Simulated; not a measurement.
Polymorphs and borrowed structures of K3ScI6

K3ScI6 was placed in 6 structures, taken from a database of computed structures, borrowed from other compounds or built from prototypes, and relaxed with PBEsol and then r2SCAN+rVV10 in a PAW code, symmetry kept. Energies are static, from a final single point; gaps are the least over its mesh and special points. Computed values for non-magnetic cells; some structures come from databases, others from prototypes and may be hypothetical.

| start | ends in | volume (Å³/atom) | energy, r2SCAN+rVV10 (meV/atom) | gap, r2SCAN+rVV10 (eV) | shaken (PBEsol) |
| --- | --- | --- | --- | --- | --- |
| Na3YCl6 type (No. 148) | R-3 | 43.59 | 0 | 2.84 | not tested |
| Na3AlF6 type (No. 148) | R-3 | 43.58 | 0 | 2.83 | not tested |
| database cell Fm-3m (10 atoms) | Fm-3m | 45.35 | 74 | 2.69 | not tested |
| Cs3YF6 type (No. 139) | I4/mmm | 53.79 | 150 | 2.73 | not tested |
| K3RuF6 type (No. 139) | Fm-3m | 45.35 | 74 | 2.69 | not tested |
| Na3GdBr6 type (No. 146) | R3 | 43.55 | 3 | 2.89 | not tested |

Energies count from the lowest cell; the last column tells what a randomly displaced small cell does when relaxed without symmetry, which tests only the distortions that fit it.

The two lowest cells, from Na3AlF6 type (No. 148) and Na3GdBr6 type (No. 146), differ by 3 meV an atom, too little for a functional to decide. Other structures, not tried here, could lie lower.

The start from Na3YCl6 type (No. 148) relaxes into the same structure as Na3AlF6 type (No. 148). The start from database cell Fm-3m (10 atoms) relaxes into the same structure as K3RuF6 type (No. 139).

The cells in order of energy (the first three):
- Na3AlF6 type (No. 148): R-3, 43.58 Å³ an atom. K has 6 I at 3.41 Å; K has 6 I at 3.49–3.64 Å; Sc has 6 I at 2.89 Å; I has 1 Sc at 2.89 Å and 3 K at 3.41–3.64 Å.
- Na3GdBr6 type (No. 146): R3, 43.55 Å³ an atom. K is surrounded by 6 I at 3.45–3.64 Å; K is surrounded by 6 I at 3.36–3.46 Å; K is surrounded by 6 I at 3.49–3.60 Å; Sc is surrounded by 6 I at 2.90 Å; I is surrounded by 1 Sc at 2.90 Å and 3 K at 3.46–3.64 Å; I is surrounded by 1 Sc at 2.90 Å and 3 K at 3.36–3.60 Å.
- K3RuF6 type (No. 139): Fm-3m, 45.35 Å³ an atom. K has 12 I at 4.32 Å; K has 6 I at 3.24 Å; Sc has 6 I at 2.86 Å; I has 1 Sc at 2.86 Å and 5 K at 3.24–4.32 Å.

The lowest symmetric cell:
```
CELL_PARAMETERS angstrom
4.33806 2.50458 6.68520
-4.33806 2.50458 6.68520
0.00000 -5.00916 6.68520
ATOMIC_POSITIONS crystal
K 0.00000 0.00000 0.00000
K 0.72029 0.72029 0.72029
K 0.27971 0.27971 0.27971
Sc 0.50000 0.50000 0.50000
I 0.70851 0.16635 0.37772
I 0.62228 0.29149 0.83365
I 0.83365 0.62228 0.29149
I 0.16635 0.37772 0.70851
I 0.37772 0.70851 0.16635
I 0.29149 0.83365 0.62228
```

Spin-orbit coupling is left out, which matters wherever the heavy atoms make up the band edges.

Wall times with 10 atoms in the input: r2SCAN+rVV10 single point (6 runs), 29 s to 2.4 min each; PBEsol relaxation (6 runs), 68 s to 3.9 min each; r2SCAN+rVV10 relaxation (6 runs), 2.2 to 7.4 min each. They ran on 4 threads of Arm Neoverse V2 or Intel Xeon at 2.5 GHz (Skylake/Cascade Lake). Launch command: `dft run input.yaml --threads 4 --pin off --max-ram 4608MiB --backend cpu --events-out ev --progress --plain --runs-dir out`. This isn't a like-for-like benchmark. The hosts were shared, so the times are rough. The program was a development build.
